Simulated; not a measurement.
An unnamed-code run. Input:

Unnamed-code input:
```yaml
crystal:
  lattice:
    - [7.4685557613, 0.0, 0.0]
    - [0.0, 7.4685557613, 0.0]
    - [0.0, 0.0, 3.7837926199]
  atoms:
    - { symbol: Y, position: [0.6740079712, 0.1740079712, 0.5] }
    - { symbol: Y, position: [0.3259920288, 0.8259920288, 0.5] }
    - { symbol: Y, position: [0.8259920288, 0.6740079712, 0.5] }
    - { symbol: Y, position: [0.1740079712, 0.3259920288, 0.5] }
    - { symbol: In, position: [0.5, 0.5, 0.0] }
    - { symbol: In, position: [0.0, 0.0, 0.0] }
    - { symbol: Cu, position: [0.1194355984, 0.6194355984, 0.0] }
    - { symbol: Cu, position: [0.8805644016, 0.3805644016, 0.0] }
    - { symbol: Cu, position: [0.3805644016, 0.1194355984, 0.0] }
    - { symbol: Cu, position: [0.6194355984, 0.8805644016, 0.0] }
kpoints:
  mp_grid: { grid: [6, 6, 11] }
hamiltonian:
  xc: r2scan
  pseudopotentials: { kind: paw }
scf:
  occupations: { method: gaussian, width: 0.1 }
relax:
  f_tol: 0.01
  max_steps: 60
  cell: { stress_tol: 0.008 }
output: { eigenvalues: true }
```

Output (shortened):

```
Relaxation: its limit of steps is 60 (relax.max_steps)
Pseudopotentials: kind: paw
Pseudopotential: Y, paw, valence charge 11
Pseudopotential: In, paw, valence charge 13
Pseudopotential: Cu, paw, valence charge 19
Functional definition: r2SCAN
Crystal: 10 atoms, lattice volume = 211.057 Å³
Basis set: ecut = 500 eV, 5381 PW (Γ), exchange–correlation on 240×240×120 points (64 copies of the dense FFT grid, shifted against one another)
Bands: 88, of which v1, the nominal top of the filled ones, is band 73 counted from 1 (72 counted from 0)
Symmetry: 16 space group operations
Space group: P4/mbm (ITA 127), of the structure as read, at distance tolerance 6.0e-5 Å
k-points: 60 of 396
PAW frozen core: Y, regenerated for the run's functional
PAW frozen core: In, regenerated for the run's functional
PAW frozen core: Cu, regenerated for the run's functional
Initial wavefunctions: pseudopotential atomic-orbital guess
Eigensolver: davidson
Functional: x = r2scan, c = r2scan; τ floored in thin density (d = 2e-4 eV/Å³)
all-band conjugate gradients solve this SCF's bands
SCF 1 converged in 9 iterations: F = -53191.913067 eV  dr2 = 5.94e-8
relax step   1: F+E_penalty+E_count = -53191.91306744 eV  Δ(F+E_penalty+E_count) = +0.000e0 eV  max|allowed force component| = 2.524e-2 eV/Å  Δτ_max = 0.0000 Å  P = -0.053 GPa  Ω = 211.057 Å³  (9 SCF iters, dr2 threshold 1.00e-7 eV, accepted)
density extrapolation: transplant  |δρ|_rms = 5.012e-2 e/Å³  SAD shift = 5.630e-2 e/Å³
Crystal: 10 atoms, lattice volume = 210.573 Å³
Basis set: ecut = 500 eV, 5397 PW (Γ), exchange–correlation on 240×240×120 points (64 copies of the dense FFT grid, shifted against one another)
Initial density: handed on by an earlier stage of this run
Initial wavefunctions: those handed on with the density
SCF 2 converged in 7 iterations: F = -53191.921147 eV  dr2 = 4.68e-7
relax step   2: F+E_penalty+E_count = -53191.92114687 eV  Δ(F+E_penalty+E_count) = -8.079e-3 eV  max|allowed force component| = 2.055e-2 eV/Å  Δτ_max = 0.0067 Å  P = +0.100 GPa  Ω = 210.573 Å³  energy of the carried Pulay correction = +1.373e-4 eV  (7 SCF …
density extrapolation: transplant  |δρ|_rms = 5.031e-2 e/Å³  SAD shift = 6.119e-2 e/Å³
Crystal: 10 atoms, lattice volume = 211.443 Å³
Basis set: ecut = 500 eV, 5413 PW (Γ), exchange–correlation on 240×240×120 points (64 copies of the dense FFT grid, shifted against one another)
SCF 3 converged in 9 iterations: F = -53191.921614 eV  dr2 = 2.84e-8
relax step   3: F+E_penalty+E_count = -53191.92161358 eV  Δ(F+E_penalty+E_count) = -4.667e-4 eV  max|allowed force component| = 2.824e-2 eV/Å  Δτ_max = 0.0116 Å  P = -0.194 GPa  Ω = 211.443 Å³  energy of the carried Pulay correction = -1.090e-4 eV  (9 SCF …
density extrapolation: transplant  |δρ|_rms = 5.027e-2 e/Å³  SAD shift = 2.333e-2 e/Å³
Crystal: 10 atoms, lattice volume = 210.804 Å³
SCF 4 converged in 8 iterations: F = -53191.922936 eV  dr2 = 2.93e-8
relax step   4: F+E_penalty+E_count = -53191.92293605 eV  Δ(F+E_penalty+E_count) = -1.322e-3 eV  max|allowed force component| = 6.613e-4 eV/Å  Δτ_max = 0.0066 Å  P = +0.019 GPa  Ω = 210.804 Å³  energy of the carried Pulay correction = +7.190e-5 eV  (8 SCF …
density extrapolation: transplant  |δρ|_rms = 5.036e-2 e/Å³  SAD shift = 1.145e-3 e/Å³
Crystal: 10 atoms, lattice volume = 210.865 Å³
SCF 5 converged in 7 iterations: F = -53191.922923 eV  dr2 = 1.21e-9
relax step   5: F+E_penalty+E_count = -53191.92292312 eV  Δ(F+E_penalty+E_count) = +1.293e-5 eV  max|allowed force component| = 4.718e-4 eV/Å  Δτ_max = 0.0001 Å  P = -0.004 GPa  Ω = 210.865 Å³  energy of the carried Pulay correction = +5.452e-5 eV  (7 SCF …
Crystal: 10 atoms, lattice volume = 210.865 Å³
Initial wavefunctions: pseudopotential atomic-orbital guess (no wavefunctions were taken with the density)
SCF 6 converged in 8 iterations: F = -53191.922879 eV  dr2 = 2.34e-12
relax step   6: F+E_penalty+E_count = -53191.92287916 eV  Δ(F+E_penalty+E_count) = +4.396e-5 eV  max|allowed force component| = 4.698e-4 eV/Å  Δτ_max = 0.0000 Å  P = -0.004 GPa  Ω = 210.865 Å³  stress off target by 7.99e-3 GPa  SCF on the basis re-selected at …
SCF converged after 8 iterations
Free energy (F): -53191.922879 eV
Harris-Foulkes:  -53191.922879 eV  (|F-HF|=2.18e-11)
Internal energy: -53191.884277 eV  (E = F + TS)
E sigma→0 (E₀):  -53191.903578 eV
Entropy (-TS):   -0.038602 eV (-3.860 meV/atom)
Fermi energy:    12.239628 eV
--- Per-component energies (eV) ---
  E_band       = -2296.584183
  E_kinetic    = 2907.580439
  E_local      = -25831.582446  (includes V_loc(G=0)·N_el)
  E_nonlocal   = 2496.527492
  E_hartree    = 11201.668838
  E_xc         = -1412.005551
  E_vxc        = -1607.198636  (∫ρ·V_xc dr)
  E_paw        = -26435.371558  (= ΣΔE_a)
  E_vpaw       = -2766.608918  (= ΣTr[D̂ρ^β])
  E_aug_tail   = 0.000604  (compensation charges beyond the density's cutoff)
  E_vtau       = 101.359879  (kinetic-family band-sum trace: ∫τ·v_τ [+ j·A + Jᵃ·Aᵃ] dr)
  E_ewald      = -16118.812939
  E_core_change = 0.110846  (= ΣΔE_core)
  E_smearing   = -0.038602  (= −TS)
  E_closure    = 0.000000  (closes the sum)
  Σ components = -53191.922879   (vs F -53191.922879, Δ=0.00e0)
--- Forces (eV/Å), atoms counted from 1 ---
  atom   1  Y     -0.00046983    -0.00046983     0.00000000
  atom   2  Y      0.00046983     0.00046983     0.00000000
  atom   3  Y      0.00046983    -0.00046983     0.00000000
  atom   4  Y     -0.00046983     0.00046983     0.00000000
  atom   5  In     0.00000000     0.00000000     0.00000000
  atom   6  In     0.00000000     0.00000000     0.00000000
  atom   7  Cu     0.00033674     0.00033674     0.00000000
  atom   8  Cu    -0.00033674    -0.00033674     0.00000000
  atom   9  Cu    -0.00033674     0.00033674     0.00000000
  atom  10  Cu     0.00033674    -0.00033674     0.00000000
  max |Σ_I F_I| component: 8.67e-19 eV/Å
--- Stress (GPa, compression-positive) ---
       -0.001429       0.000000       0.000000
        0.000000      -0.001429       0.000000
        0.000000       0.000000      -0.007994
  P = ⅓ Tr σ = -0.0036 GPa (-0.036 kbar)
  The stress holds the Pulay correction. Without it, at fixed plane waves, as pw.x and ABINIT print it: P = -0.0492 GPa
  The stress includes an estimate of the error left by incomplete SCF convergence (largest component  0.0000 GPa …
--- Band table (eV; the first three rows and the last of 60) ---
  k-point 0: bands = ["-104.5975", "-104.5975", "-104.5946", "-104.5946", "-60.4482", "-60.4482", "-60.4451", "-60.4451", "-60.4145", "-60.4145", "-60.3804", "-60.3804", "-60.3755", "-60.3755", "-60.3724", "-60.3724", "-31.8789", "-31.8636", "-31.8629", …
  k-point 1: bands = ["-104.5975", "-104.5975", "-104.5946", "-104.5946", "-60.4482", "-60.4482", "-60.4451", "-60.4451", "-60.4145", "-60.4145", "-60.3804", "-60.3804", "-60.3755", "-60.3755", "-60.3724", "-60.3724", "-31.8776", "-31.8624", "-31.8617", …
  k-point 2: bands = ["-104.5975", "-104.5975", "-104.5946", "-104.5946", "-60.4483", "-60.4483", "-60.4452", "-60.4452", "-60.4145", "-60.4145", "-60.3804", "-60.3804", "-60.3755", "-60.3755", "-60.3724", "-60.3724", "-31.8742", "-31.8593", "-31.8585", …
  k-point 59: bands = ["-104.5975", "-104.5975", "-104.5946", "-104.5946", "-60.4486", "-60.4486", "-60.4454", "-60.4454", "-60.4145", "-60.4145", "-60.3804", "-60.3804", "-60.3755", "-60.3755", "-60.3724", "-60.3724", "-31.8561", "-31.8561", "-31.8484", …
  band table: 88 of 88 bands, residual norms ≤ 1.0e-3 eV
--- Relaxed structure (5 steps of the walk, 5 accepted, 1 SCFs on fresh bases) ---
  F+E_penalty+E_count = -53191.92287916 eV   max|allowed force component| = 4.698e-4 eV/Å   (the final SCF, on the basis selected at the relaxed cell)
to start a new deck from the relaxed geometry:
  cell:  # Å, volume = 210.8650 Å³
    - [7.530925358623083, 0.0, 0.0]
    - [0.0, 7.530925358623083, 0.0]
    - [0.0, 0.0, 3.717986153680338]
  atoms:
    - { symbol: Y, position: [0.6738182530891746, 0.17381825308917456, 0.49999999999999994] }
    - { symbol: Y, position: [0.3261817469108254, 0.8261817469108252, 0.49999999999999994] }
    - { symbol: Y, position: [0.8261817469108252, 0.6738182530891746, 0.49999999999999994] }
    - { symbol: Y, position: [0.17381825308917456, 0.3261817469108254, 0.49999999999999994] }
    - { symbol: In, position: [0.5, 0.5, 0.0] }
    - { symbol: In, position: [-1.2829303289117892e-19, 0.0, 0.0] }
    - { symbol: Cu, position: [0.1183467644335172, 0.6183467644335173, 0.0] }
    - { symbol: Cu, position: [0.8816532355664827, 0.38165323556648273, 0.0] }
    - { symbol: Cu, position: [0.38165323556648273, 0.1183467644335172, 0.0] }
    - { symbol: Cu, position: [0.6183467644335173, 0.8816532355664827, 0.0] }
```

Cost: very roughly 18 core-minutes on shared cores.

The first step of the workflow began from a Materials Project structure, measured or hypothetical; the Crystallography Open Database copy checked does not list it. Its standing as an ambient phase is unchecked. The r²SCAN relaxation kept the symmetry of its start; its stability against distortions is not shown here. The run is not spin-polarised. Spin–orbit coupling is left out wherever it is not named.

Potentials: the later of the program's two PAW sets.

The unnamed code is a plane-wave DFT program.
